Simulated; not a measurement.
Here is the system:

SiO2:
Space group C222₁ (No. 20); a = 4.931 Å, b = 8.821 Å, c = 8.205 Å, α = β = γ = 90.00°

| atom | site | symmetry | x | y | z |
|---|---|---|---|---|---|
| Si | 8c | 1 | 0.0911 | 0.3361 | 0.4372 |
| O | 8c | 1 | 0.1602 | 0.7183 | 0.0488 |
| O | 4b | .2. | 0.0000 | 0.3458 | 0.2500 |
| O | 4a | 2.. | 0.3085 | 0.0000 | 0.0000 |
(The calculation used a cell of 12 atoms; values per cell refer to that cell.)

This is the r²SCAN-relaxed structure.

### Question
All from r²SCAN in a plane-wave PAW code, unless another level is named. Give the formation energy from the elements (no fitted shifts).

### Answer
-2.99 eV/atom.

### Question
Predict the electron effective mass.

### Answer
0.55 mₑ (isotropic).

### Question
Give the weight of the valence-edge state by species (Voronoi cells).

### Answer
O 97 %, Si 3 %.

Space group C222_1. The first step of the workflow began from a Materials Project structure, measured or hypothetical; the Crystallography Open Database files this formula in space group No. 20, but the cells were not matched. It is not the phase usual at ambient conditions (space group No. 92, 152, 154). Symmetry was held in the r²SCAN relaxation; whether a distortion lowers the energy is not shown. The references are the lowest solids computed at this level, not always the standard phases (solids in place of the gases).

Potentials: the later of the program's two PAW sets.

Edges and masses are those of Kohn–Sham bands, whose gap is no quasiparticle gap.
